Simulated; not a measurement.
An input:

Input:
```yaml
crystal:
  lattice:
    - [-2.7829028423, 2.7829028423, 5.4680082405]
    - [2.7829028423, -2.7829028423, 5.4680082405]
    - [2.7829028423, 2.7829028423, -5.4680082405]
  atoms:
    - { symbol: Zn, position: [0.5, 0.5, 0.0] }
    - { symbol: Ga, position: [0.25, 0.75, 0.5] }
    - { symbol: Ga, position: [0.0, 0.0, 0.0] }
    - { symbol: Se, position: [0.6315877733, 0.1248462089, 0.0209568582] }
    - { symbol: Se, position: [0.8751537911, 0.8961106493, 0.5067415644] }
    - { symbol: Se, position: [0.1038893507, 0.6106309151, 0.9790431418] }
    - { symbol: Se, position: [0.3893690849, 0.3684122267, 0.4932584356] }
kpoints:
  mp_grid: { grid: [7, 7, 7] }
  band_path:
    path:
      - [[0.0, 0.0, 0.0], [0.0, 0.0, 0.5], [0.25, 0.25, 0.25], [0.0, 0.5, 0.0], [0.0, 0.0, 0.0], [0.5, 0.5, -0.5], [0.3147556663, 0.6852443337, -0.3147556663]]  # Γ-X-P-N-Γ-M-S
      - [[-0.3147556663, 0.3147556663, 0.3147556663], [0.0, 0.0, 0.0]]  # S_0-Γ
      - [[0.0, 0.0, 0.5], [-0.1295113327, 0.1295113327, 0.5]]  # X-R
      - [[0.5, 0.5, -0.1295113327], [0.5, 0.5, -0.5]]  # G-M
      - [VBM, CBM]
    npoints: 12
hamiltonian:
  xc: r2scan
  pseudopotentials: { kind: paw }
scf:
  n_extra_bands: 14
  convergence: { dr2_threshold: 0.0000000001 }
  occupations: { method: fixed }
checkpoint: { write: static.run }
output:
  forces: true
  stress: true
  eigenvalues: true
  cutoff_correction: 700 eV
  dos:
    e_range: [-15.0, 12.0]
    de: 0.05
    nscf_kmesh: { grid: [11, 11, 11] }
    projected: { site_lists: { cell: [Ga, Se, Zn] } }
```

How many symmetry operations and irreducible k-points will the run report?

4 operations, 52 of 343 k-points.

With a cutoff of 500 eV, how many plane waves at Γ?

4283.

It took about 9 core-minutes (a rough figure) on shared server cores.

Space group I-4. The first step of the workflow began from a Materials Project structure, measured or hypothetical; the Crystallography Open Database copy checked does not list it. Whether it is the stable phase at ambient conditions was not checked. Symmetry was held in the r²SCAN relaxation; whether a distortion lowers the energy is not shown.

Potentials: the later of the program's two PAW sets.

The program is a plane-wave DFT code.
